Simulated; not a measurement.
Ti in space group P6/mmm (No. 191; Ti on 1a, Ti on 2d) at seven volumes, plane-wave PAW LDA, shape and atoms relaxed at each. One row is withheld.

```csv
V (Å³/atom),P (GPa)
14.418,14.18
14.894,8.80
15.369,?
15.844,0.00
16.320,-3.59
16.795,-6.72
17.270,-9.46
```

Question: Fit the shown pressures and predict the withheld one.

Answer: P = (3/2)B₀(x^(7/2) − x^(5/2))[1 + (3/4)(B′ − 4)(x − 1)] with x = (V₀/V)^(2/3). Least squares on the six rows gives V₀ = 15.844 Å³/atom, B₀ = 128 GPa, B′ = 3.48. At V = 15.369, x = 1.0205 and P = 4.11 GPa. The run itself gave 4.10 GPa.

This is a known high-pressure phase of the composition, computed here at zero pressure and temperature. The cell was relaxed with LDA under the symmetry of its start; of distortions, only those at the zone centre were tested. No spin polarisation was allowed.

Potentials: the earlier of the program's two PAW sets. The files were generated under PBE; for other functionals the program regenerates the frozen cores, and for LDA and PBEsol the local potential too.
